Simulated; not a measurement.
CoCl$_{2}$:
```xyz
3
Lattice="1.7757 1.0252 6.7109 -1.7757 1.0252 6.7109 0.0000 -2.0504 6.7109" Properties=species:S:1:pos:R:3 pbc="T T T"
Co     0.0000     0.0000     0.0000
Cl     0.0000     0.0000     5.3866
Cl     0.0000     0.0000    14.7460
```
Starting moments (μB, in the order of the atoms Co Cl Cl): 2.5 0.2 0.2.

Relaxed with PBE.

### Question
Which orbitals make up the states near the band edges in PBE in a plane-wave PAW code?

### Answer
Top 1 eV of the valence band: Co 3d 67 %, Cl 3p 31 %. Bottom 1 eV of the conduction band: Co 3d 94 %. Projections are on Löwdin-orthogonalised atomic valence shells; empty p or d shells of many metals are not among them.

### Question
Tabulate the density of states.

### Answer
States/eV per cell of 3 atoms, in 0.25 eV bins, energy from the valence-band maximum.

```
E (eV)  total  Cl 3p  Co 3d  Co 4s
------  -----  -----  -----  -----
-7.86    0.00   0.00   0.00   0.00
-7.61    0.00   0.00   0.00   0.00
-7.36    0.00   0.00   0.00   0.00
-7.11    0.00   0.00   0.00   0.00
-6.86    0.00   0.00   0.00   0.00
-6.61    0.00   0.00   0.00   0.00
-6.36    0.00   0.00   0.00   0.00
-6.11    0.00   0.00   0.00   0.00
-5.86    0.00   0.00   0.00   0.00
-5.61    0.53   0.38   0.05   0.09
-5.36    1.53   1.12   0.12   0.26
-5.11    2.45   1.77   0.25   0.35
-4.86    3.55   2.68   0.46   0.28
-4.61    4.17   3.13   0.72   0.17
-4.36    5.21   3.52   1.57   0.04
-4.11    3.71   2.18   1.46   0.02
-3.86    3.19   1.95   1.14   0.03
-3.61    1.70   1.27   0.36   0.03
-3.36    3.33   2.72   0.52   0.03
-3.11    6.84   5.32   1.41   0.02
-2.86    5.29   3.28   1.92   0.02
-2.61    4.35   2.88   1.40   0.01
-2.36    3.17   2.27   0.85   0.01
-2.11    2.16   1.96   0.18   0.00
-1.86    2.36   1.01   1.33   0.01
-1.61    5.03   0.90   4.06   0.04
-1.36    1.44   0.33   1.11   0.00
-1.11    0.09   0.04   0.04   0.00
-0.86    3.02   1.59   1.39   0.00
-0.61    4.29   2.22   2.03   0.00
-0.36    4.44   0.84   3.51   0.03
-0.11    4.16   0.35   3.78   0.00
0.14     0.00   0.00   0.00   0.00
0.39     1.40   0.02   1.37   0.01
0.64     2.60   0.16   2.40   0.01
0.89     0.00   0.00   0.00   0.00
1.14     0.00   0.00   0.00   0.00
1.39     0.77   0.15   0.59   0.00
1.64     5.66   1.23   4.30   0.00
1.89     1.57   0.36   1.18   0.00
2.14     0.00   0.00   0.00   0.00
2.39     0.00   0.00   0.00   0.00
2.64     0.00   0.00   0.00   0.00
2.89     0.00   0.00   0.00   0.00
3.14     0.00   0.00   0.00   0.00
3.39     0.00   0.00   0.00   0.00
3.64     0.00   0.00   0.00   0.00
3.89     0.00   0.00   0.00   0.00
4.14     0.02   0.00   0.00   0.01
4.39     0.06   0.01   0.00   0.04
4.64     0.12   0.02   0.00   0.07
4.89     0.32   0.05   0.00   0.18
5.14     0.70   0.12   0.00   0.38
```

Space group R-3m. The workflow started from an entry of the Crystallography Open Database (COD). Whether it is the stable phase at ambient conditions was not checked. Symmetry was held in the PBE relaxation; its stability against distortions is not shown here. The final state is ferromagnetic, chosen from 4 collinear starts compared on coarse meshes (ties went to the first, and starts can fall back to one state), not a proven ground state. The volume lies over 15 % above that of the usual cell of this phase: another minimum, or an error of the functional. No Hubbard U is applied. A crystal of weakly bound layers computed without a dispersion correction: the cell and the soft elastic constants depend strongly on that.

Potentials: the later of the program's two PAW sets.
